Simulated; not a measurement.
Simulated powder pattern, Cu Kα, λ = 1.54184 Å (kinematic, ideal powder, no thermal factors, no anomalous dispersion; the 30 strongest lines at most, above 1 %, up to 2θ = 90°):

```
2θ (°)  d (Å)  I/Imax (%)
------  -----  ----------
20.53   4.325          30
22.58   3.938          40
22.90   3.883          93
25.20   3.534          33
25.33   3.516         100
25.35   3.513          16
26.64   3.346          54
26.77   3.331          31
26.79   3.328          28
26.86   3.319          33
28.21   3.163          26
28.60   3.121          60
29.69   3.009          64
30.01   2.978          54
30.93   2.891          30
33.24   2.695          25
33.61   2.666          25
37.71   2.386          19
40.36   2.235          28
41.73   2.165          26
43.34   2.088          22
47.78   1.904          16
47.97   1.896          25
48.07   1.893          17
48.52   1.876          17
49.29   1.849          17
49.35   1.847          17
49.71   1.834          17
51.77   1.766          17
52.00   1.759          17
```

The pattern belongs to a structure relaxed with r²SCAN+D4 in a plane-wave PAW code.

Q: Pick the material that matches.
(A) ReSe2, P-1 (Pearson symbol aP12)
(B) CaI2, CdI2 type
(C) MgI2, CdI2 type
(D) PI2, P-1 (P on 2i, I on 2i, I on 2i)

A: D, PI2, P-1 (P on 2i, I on 2i, I on 2i)

Q: Give the lattice parameters.

A: a = 4.527 Å, b = 7.170 Å, c = 7.410 Å, α = 80.7°, β = 74.1°, γ = 81.4°.

The workflow started from an entry of the Crystallography Open Database (COD, 120 K). Whether it is the stable phase at ambient conditions was not checked. The r²SCAN+D4 relaxation kept the symmetry of its start; its stability against distortions is not shown here. Scalar-relativistic: spin–orbit coupling is off unless named, which matters more the heavier the elements.

Potentials: the later of the program's two PAW sets.
